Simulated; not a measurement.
BaF2 (fluorite, space group No. 225) at seven volumes, the unnamed program at the PBEsol level (PAW), scaled uniformly. One row is withheld.

```json
[
 {"V (Å³/atom)": "17.535", "P (GPa)": "7.29", "gap on the k-mesh (eV)": "7.21"},
 {"V (Å³/atom)": "18.113", "P (GPa)": "4.42", "gap on the k-mesh (eV)": "7.08"},
 {"V (Å³/atom)": "18.691", "P (GPa)": "2.01", "gap on the k-mesh (eV)": "6.95"},
 {"V (Å³/atom)": "19.269", "P (GPa)": "-0.01", "gap on the k-mesh (eV)": "6.83"},
 {"V (Å³/atom)": "19.847", "P (GPa)": "?", "gap on the k-mesh (eV)": "?"},
 {"V (Å³/atom)": "20.425", "P (GPa)": "-3.14", "gap on the k-mesh (eV)": "6.58"},
 {"V (Å³/atom)": "21.003", "P (GPa)": "-4.33", "gap on the k-mesh (eV)": "6.47"}
]
```

### Question
Fit the shown pressures and predict the withheld one.

### Answer
P = (3/2)B₀(x^(7/2) − x^(5/2))[1 + (3/4)(B′ − 4)(x − 1)] with x = (V₀/V)^(2/3). Least squares on the six rows gives V₀ = 19.265 Å³/atom, B₀ = 61.7 GPa, B′ = 4.81. At V = 19.847, x = 0.9804 and P = -1.71 GPa. The run itself gave -1.71 GPa.

### Question
Do the same for the gap.

### Answer
A parabola in y = ln(V/V₀) gives E_g = 6.83 + (-4.1)y + (-1)y² eV; at y = 0.0298 that is 6.70 eV. The run gave 6.70 eV.

Space group Fm-3m (fluorite). The cell was relaxed with PBEsol under the symmetry of its start. Spin–orbit coupling is left out wherever it is not named.

Potentials: the later of the program's two PAW sets.
